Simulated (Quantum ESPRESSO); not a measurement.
Field gradients of LiGaH$_{4}$ from the PAW reconstruction of the field gradient on a scalar-relativistic PBE ground state (a modified build of Quantum ESPRESSO, JTH datasets). The input of pw.x:

```
&CONTROL
  calculation = 'scf'
  prefix = 'x'
  pseudo_dir = './pseudo'
  outdir = './out'
  tprnfor = .true.
/
&SYSTEM
  ibrav = 0
  nat = 12
  ntyp = 3
  ecutwfc = 60
  ecutrho = 240
  occupations = 'fixed'
  nbnd = 24
/
&ELECTRONS
  conv_thr = 1e-11
/
ATOMIC_SPECIES
Li 6.940 Li.GGA_PBE-JTH.UPF
Ga 69.723 Ga.GGA_PBE-JTH.UPF
H 1.008 H.GGA_PBE-JTH.UPF
CELL_PARAMETERS angstrom
    3.244473500000    -3.499079350000     0.000000000000
    3.244473500000     3.499079350000     0.000000000000
    0.000000000000     0.000000000000     5.967896200000
ATOMIC_POSITIONS crystal
Li     0.570636989800     0.429363010200     0.750000000000
Li     0.429363010200     0.570636989800     0.250000000000
Ga     0.176545128300     0.823454871700     0.750000000000
Ga     0.823454871700     0.176545128300     0.250000000000
H      0.324501847900     0.675498152100     0.543089341900
H      0.675498152100     0.324501847900     0.456910658100
H      0.675498152100     0.324501847900     0.043089341900
H      0.324501847900     0.675498152100     0.956910658100
H      0.848416236100     0.749854424400     0.750000000000
H      0.151583763900     0.250145575600     0.250000000000
H      0.749854424400     0.848416236100     0.250000000000
H      0.250145575600     0.151583763900     0.750000000000
K_POINTS automatic
5 5 4 0 0 0
```
The cell was made here from a computed Materials Project entry: strained by -2 % along the third axis of the standard frame and by +1 % across it, atoms relaxed (PBE without dispersion, pw.x of Quantum ESPRESSO, symmetry kept). The parent is LiGaH4 in Cmcm; whether this form has been observed was not checked. Stability against distortions was not tested.

Vzz is the sum of three terms, each taken along its main axis: the smooth valence density, the ions (nucleus and frozen core) with the augmentation charges of all other spheres, and the all-electron minus smooth density in the atom's own sphere. The split hangs on the datasets.  Cores are frozen. Against all-electron runs on small test molecules, this scheme's |Vzz| missed by −8 % on Ga, −3 to +1 % on H.

```
site                      smooth valence density  ions and other spheres  own sphere  Vzz (a.u.)
------------------------  ----------------------  ----------------------  ----------  ----------
Ga (atoms 3, 4)                            0.036                  -0.028           ?           ?
H1 (atoms 5, 6, 7, 8)                     -0.265                   0.379           ?           ?
H2 (atoms 9, 10, 11, 12)                  -0.285                   0.404           ?           ?
```

**Question.** Fill in the missing entries.

**Answer.** 
- Ga (atoms 3, 4), own sphere: 0.474
- Ga (atoms 3, 4), Vzz (a.u.): 0.482
- H1 (atoms 5, 6, 7, 8), own sphere: 0.000
- H1 (atoms 5, 6, 7, 8), Vzz (a.u.): 0.113
- H2 (atoms 9, 10, 11, 12), own sphere: 0.000
- H2 (atoms 9, 10, 11, 12), Vzz (a.u.): 0.118
